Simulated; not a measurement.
CdIn2S4:
```cif
data_Cd8In16S32
_chemical_formula_sum 'Cd8 In16 S32'
_space_group_name_H-M_alt 'Fd-3m :1'
_space_group_IT_number 227
_space_group_name_Hall 'F 4d 2 3 -1d'
_cell_length_a 10.84939
_cell_length_b 10.84939
_cell_length_c 10.84939
_cell_angle_alpha 90.000
_cell_angle_beta 90.000
_cell_angle_gamma 90.000
loop_
_atom_site_label
_atom_site_type_symbol
_atom_site_symmetry_multiplicity
_atom_site_Wyckoff_symbol
_atom_site_fract_x
_atom_site_fract_y
_atom_site_fract_z
_atom_site_occupancy
Cd1 Cd 8 a 0.00000 0.00000 0.00000 1
In1 In 16 d 0.62500 0.62500 0.62500 1
S1 S 32 e 0.38427 0.38427 0.38427 1
```
(The calculation used a cell of 14 atoms; values per cell refer to that cell.)

Relaxed with PBEsol. Independent-particle spectrum: no excitons, no local fields, no scissors shift; 0.1 eV broadening; ε₁ of the summed bands alone.

### Question
Tabulate the dielectric function from plane-wave PAW PBEsol.

### Answer


```
E (eV)  ε₁ xx  ε₂ xx
------  -----  -----
0.0      7.76   0.00
0.4      7.82   0.00
0.8      8.02   0.00
1.2      8.45   0.00
1.6      9.40   0.60
2.0      9.40   1.31
2.4      9.78   1.73
2.8     10.52   2.36
3.2     11.22   3.66
3.6     12.62   5.82
4.0     12.14  10.42
4.4      7.29  13.91
4.8      2.36   9.35
5.2      4.99   8.27
5.6      2.84  11.15
6.0      0.16  10.24
6.4     -1.48   9.29
6.8     -1.62   6.45
7.2     -1.92   6.38
7.6     -1.68   5.43
8.0     -1.29   4.78
8.4     -1.87   5.17
8.8     -2.32   3.95
9.2     -2.20   3.45
9.6     -2.19   2.50
10.0    -1.71   2.49
10.4    -1.84   2.13
10.8    -1.88   1.75
11.2    -1.45   1.38
11.6    -1.29   1.34
12.0    -1.15   1.16
```

### Question
From ε at 3.3 eV (xx: 11.47 + 3.97i), find n, k, the normal reflectivity and the absorption coefficient.

### Answer
n = 3.44, k = 0.578, R = 31 %, α = 2kE/ħc = 190000 cm⁻¹.

With all bands, ε∞ without local fields is 7.91.

Symmetry was held in the PBEsol relaxation. Spin–orbit coupling is left out wherever it is not named.

Potentials: the later of the program's two PAW sets.
